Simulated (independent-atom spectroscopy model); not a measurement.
PrCu₂: neutron scattering length density

Material: PrCu₂, density 7.654 g/cm³ (from a DFT-relaxed cell). Calculated from tabulated bound coherent scattering lengths (real part) and cross sections, with absorption scaled as 1/v; nuclear scattering only.

Wavelength 4 Å.

- Scattering length density: 3.44 × 10⁻⁶ Å⁻²
- Critical q: 0.0132 Å⁻¹
- Absorption coefficient: 0.729 cm⁻¹
- Incoherent coefficient: 0.0192 cm⁻¹
- N × coherent cross section (no crystal structure): 0.303 cm⁻¹
- 1/e length, absorption and incoherent: 13.4 mm
- X-ray scattering length density at Cu Kα (rₑNΣf₁, Henke): 53.6 × 10⁻⁶ Å⁻²
